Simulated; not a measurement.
The layers that confine heat around a phase-change memory cell, and thermal barrier coatings, want the lowest attainable thermal conductivity.

The reference row is α-quartz SiO2. High-temperature limit of the Cahill–Pohl model. A layer 20 nm thick carries 2 GW/m².

Computed with a plane-wave PAW program. v_l, v_t, Young's modulus: r²SCAN, elastic tensor, Hill average; volume per atom: r²SCAN, relaxed cell; gap: r²SCAN.

Runs started from generated or typed cells of the structure named: SnO2. No claim is made that these are known or stable phases: ZnO (P4₂/mnm, tP8). Over 15 meV/atom above the lowest phase of their formula at hand: ZnO (P4₂/mnm, tP8) (33 meV/atom, r²SCAN). Spin–orbit coupling is left out unless named; it moves the gap of SnO2 by under 0.05 eV.

The figures follow from the printed values by these rules: κ_min = k_B n^(2/3)(v_l + 2v_t)/2.48 = 0.5567 (v_l + 2v_t)/V^(2/3); drop = flux × thickness/κ_min; relative value = κ_min/κ_min,ref.

```csv
crystal,v_l (km/s),v_t (km/s),V (Å³/atom),Young's modulus (GPa),E_g (eV),κ_min (W/(m·K)),temperature drop (K),κ_min (relative)
SnO2 (rutile),7.00,3.77,12.09,255,1.77,[?],[?],[?]
MgF2 (rutile),7.48,4.15,10.85,140,8.07,[?],[?],[?]
ZnF2 (rutile),5.82,2.76,11.53,102,4.28,[?],[?],[?]
"ZnO (P4₂/mnm, tP8)",5.79,2.50,12.34,95.0,1.21,1.125,36,0.77
"α-quartz SiO2, reference",6.07,4.09,12.62,95.7,6.60,1.464,27,1.00
```

### Question
What belongs in the gaps?

### Answer

- ZnF2: κ_min = 0.5567 × (5.82 + 2 × 2.76)/11.53^(2/3) = 1.237 W/(m·K); temperature drop: 2 GW/m² × 20 nm/1.237 = 32 K; relative κ_min: 1.237/1.464 = 0.84.
- SnO2: κ_min = 0.5567 × (7.00 + 2 × 3.77)/12.09^(2/3) = 1.537 W/(m·K); temperature drop: 2 GW/m² × 20 nm/1.537 = 26 K; relative κ_min: 1.537/1.464 = 1.05.
- MgF2: κ_min = 0.5567 × (7.48 + 2 × 4.15)/10.85^(2/3) = 1.792 W/(m·K); temperature drop: 2 GW/m² × 20 nm/1.792 = 22 K; relative κ_min: 1.792/1.464 = 1.22.

By relative κ_min (lowest first): ZnO (P4₂/mnm, tP8) (0.77 ± 0.017), ZnF2 (0.84 ± 0.019), α-quartz SiO2 (1.00 ± 0.022), SnO2 (1.05 ± 0.023), MgF2 (1.22 ± 0.027). The ± follows from allowances picked for this note (v_l 3 %, v_t 3 %, volume per atom 1 %), carried to first order and added in quadrature, each row's own inputs moving alone; ≈ joins neighbours closer than their two ± added in quadrature. 2 of the 4 others clearly beat the reference on this figure.

κ_min estimates the floor for disordered forms near or above the Debye temperature; it is no prediction for the crystal, which as a rule conducts more, and far more where bonds are stiff. Only crystals with gaps over 1.2 eV at this level were drawn, so that electrons carry little heat when undoped. Where several phases of a formula are at hand, those over 0.1 eV/atom above the lowest were not drawn (by r²SCAN where it compared them, else by the largest value; a layered or molecular lowest phase counts only with a dispersion term); other phases could lie lower still. Crystals of Pb, Bi, Tl or Hg, those whose gap spin–orbit coupling moves by over 0.3 eV, and those of Te, I or Sb with no such test at hand were not drawn. Each row is the phase named, which need not be the stable one under ambient conditions. Rows were sampled with a lean to familiar crystals, related or not, whatever their agreement with measurement; tables with many equal figures were not kept. Limits of the draw: no hydrogen; for moduli and speeds, an anisotropy index under 2.5, no layered crystals; no unfamiliar magnets, and cubic perovskites only if shown or known to be stable. As a rule kept out of such tables: 4f compounds, open-shell compounds run without a Hubbard term, cells found unstable in the tests at hand, cells close to a higher symmetry, and runs set to a pressure or over 12 % in volume from the crystal's fullest run.
